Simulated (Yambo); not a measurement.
# WSe₂ monolayer: sweep of GW parameters

G0W0@PBE for a free-standing WSe₂ monolayer (symmetry P-6m2, slab cell 16.3 Å high) in Yambo. Reference settings: 6×6×1 Γ-centred k mesh, bands 20 to 161 and a 8 Ry block in the screening, 161 bands in G with the Bruneval-Gonze terminator, plasmon pole fitted at 27.2 eV, slab-truncated Coulomb interaction, stochastic integration of W near q = 0. The PBE gap K → (0.167, 0.167) on this mesh is 1.69 eV; G0W0 gaps are taken between the same points.

```json
[
 {"change from the reference": "reference settings", "G0W0 gap K → (0.167, 0.167) (eV)": "2.38", "shift of the valence edge (eV)": "-0.10", "rough Yambo cost": "1"},
 {"change from the reference": "95 bands in W, 95 bands in G", "G0W0 gap K → (0.167, 0.167) (eV)": "2.38", "shift of the valence edge (eV)": "0.05", "rough Yambo cost": "within a factor of two"},
 {"change from the reference": "95 bands in G", "G0W0 gap K → (0.167, 0.167) (eV)": "2.38", "shift of the valence edge (eV)": "-0.07", "rough Yambo cost": "–"},
 {"change from the reference": "5 Ry block", "G0W0 gap K → (0.167, 0.167) (eV)": "2.35", "shift of the valence edge (eV)": "-0.01", "rough Yambo cost": "within a factor of two"},
 {"change from the reference": "no terminator", "G0W0 gap K → (0.167, 0.167) (eV)": "2.37", "shift of the valence edge (eV)": "0.12", "rough Yambo cost": "–"}
]
```

The reference isn't shown to be the converged limit. Costs are rough (shared machines), scaled to the same edge states, and given only for runs that recompute the screening.

Spin-orbit coupling is left out, which matters for elements this heavy: edges can move by tenths of an eV.

Geometry relaxed with PBEsol; primitive cell a = 3.271 Å, b = 3.271 Å, c = 16.300 Å, α = 90.00°, β = 90.00°, γ = 120.00°.

A shift is the quasiparticle energy of the state minus its PBE energy.

The potentials are those of PseudoDojo's stringent table.
